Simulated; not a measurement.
MgCdS2:
```cif
data_CdMgS2
_chemical_formula_sum 'Cd1 S2 Mg1'
_space_group_name_H-M_alt 'P3m1'
_space_group_IT_number 156
_space_group_name_Hall 'P 3 -2"'
_cell_length_a 4.07500
_cell_length_b 4.07500
_cell_length_c 6.57316
_cell_angle_alpha 90.000
_cell_angle_beta 90.000
_cell_angle_gamma 120.000
loop_
_atom_site_label
_atom_site_type_symbol
_atom_site_symmetry_multiplicity
_atom_site_Wyckoff_symbol
_atom_site_fract_x
_atom_site_fract_y
_atom_site_fract_z
_atom_site_occupancy
Cd1 Cd 1 b 0.33333 0.66667 0.00639 1
S1 S 1 b 0.33333 0.66667 0.39031 1
Mg1 Mg 1 c 0.66667 0.33333 0.50006 1
S2 S 1 c 0.66667 0.33333 0.87324 1
```

Relaxed with DFT-PBEsol with PAW potentials. Indices refer to the conventional cell of P3m1, a = b = 4.075 Å, c = 6.573 Å, α = β = 90.00°, γ = 120.00°.

Q: Simulate the powder diffraction pattern (Cu Kα, λ = 1.54184 Å; lines above 1 %) up to 2θ = 90°.

A: Simulated powder pattern, Cu Kα, λ = 1.54184 Å (kinematic, ideal powder, no thermal factors, no anomalous dispersion; the 30 strongest lines at most, above 1 %, up to 2θ = 90°):

```csv
2θ (°),d (Å),I/Imax (%),hkl
13.47,6.573,60,(0001)
25.24,3.529,100,(1 0 -1 0)
27.13,3.287,41,(0002)
28.71,3.109,84,(1 0 -1 1)+(0 1 -1 1)
37.39,2.405,54,(1 0 -1 2)+(0 1 -1 2)
41.20,2.191,3.6,(0003)
44.47,2.037,52,(1 1 -2 0)
46.67,1.946,16,(1 1 -2 1)
48.93,1.861,53,(1 0 -1 3)+(0 1 -1 3)
51.81,1.765,13,(2 0 -2 0)
52.87,1.732,35,(1 1 -2 2)
53.79,1.704,14,(0 2 -2 1)+(2 0 -2 1)
55.96,1.643,1.3,(0004)
59.46,1.555,13,(0 2 -2 2)+(2 0 -2 2)
62.22,1.492,6.1,(1 1 -2 3)
62.33,1.490,6.7,(0 1 -1 4)+(1 0 -1 4)
68.24,1.374,19,(0 2 -2 3)+(2 0 -2 3)
70.61,1.334,9.7,(2 1 -3 0)
71.81,1.315,1.0,(0005)
72.28,1.307,11,(2 1 -3 1)+(1 2 -3 1)
74.13,1.279,3.1,(1 1 -2 4)
77.18,1.236,12,(2 1 -3 2)+(1 2 -3 2)
77.48,1.232,14,(0 1 -1 5)+(1 0 -1 5)
79.74,1.203,3.3,(2 0 -2 4)+(0 2 -2 4)
81.89,1.176,8.2,(3 0 -3 0)
83.48,1.158,2.9,(3 0 -3 1)+(0 3 -3 1)
85.16,1.139,21,(2 1 -3 3)+(1 2 -3 3)
88.22,1.108,8.0,(3 0 -3 2)+(0 3 -3 2)
88.52,1.105,3.7,(1 1 -2 5)
89.45,1.096,1.2,(0006)
```

The start of the workflow was typed in or built on a structure type; neither database checked (COD, Materials Project) lists it. Whether it is the stable phase at ambient conditions was not checked. The cell was relaxed with PBEsol under the symmetry of its start; whether a distortion lowers the energy is not shown. The volume moved by 22 % from the start of the relaxation.

Potentials: the earlier of the program's two PAW sets. The files were generated under PBE; for other functionals the program regenerates the frozen cores, and for LDA and PBEsol the local potential too.
